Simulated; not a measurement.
## Formation energy of RaGa in the CsCl-type structure

Method: PBEsol, scalar-relativistic; no spin polarisation; PAW, 600 eV, Γ-centred 8×8×8 mesh, 0.05 eV Gaussian smearing; PAW files: the program's generated set soft_2.

The start was a prototype's sites filled with these elements, not a measured cell.

The structure is cubic, space group Pm-3m (No. 221). Conventional cell: a = 4.098 Å, b = 4.098 Å, c = 4.098 Å, α = 90.00°, β = 90.00°, γ = 90.00°. Ra (site symmetry m-3m) has 8 Ga at 3.55 Å as nearest neighbours. Ga (site symmetry m-3m) is surrounded by 8 Ra at 3.55 Å. (Shells end 15 % past the nearest neighbour.)

The elements were computed in their standard states with the same datasets, cutoff and functional (metals past bismuth relaxed, though not below 94.5 % of their measured volumes, the rest of the way estimated from pressure and bulk modulus). Absolute energies hang on the potentials; compare differences alone.

Energy of the relaxed cell (2 atoms, smearing extrapolated to zero): -18928.968 eV. Elements, in eV/atom: Ra -15185.392, Ga -3743.204.

Problem. What is the formation energy?

Solution. [-18928.968 − (1 × -15185.392 + 1 × -3743.204)] / 2 = -0.19 eV/atom, or -18 kJ per mole of atoms.

The value is for 0 K, without zero-point energy. A negative value shows stability against the elements alone, not against other compounds or structures.

With 33 valence electrons in the calculation's cell and no magnetic order, the bands, two electrons each, can't all be full or empty: band theory demands a metal.

No spin–orbit coupling, a notable omission for heavy elements.

Run times: 5 of the runs behind this (PBEsol single point; inputs of 2 atoms) took 1.9 to 6.7 s of wall time each (median 2 s), on 4 threads (processor not recorded). The program was a development build.
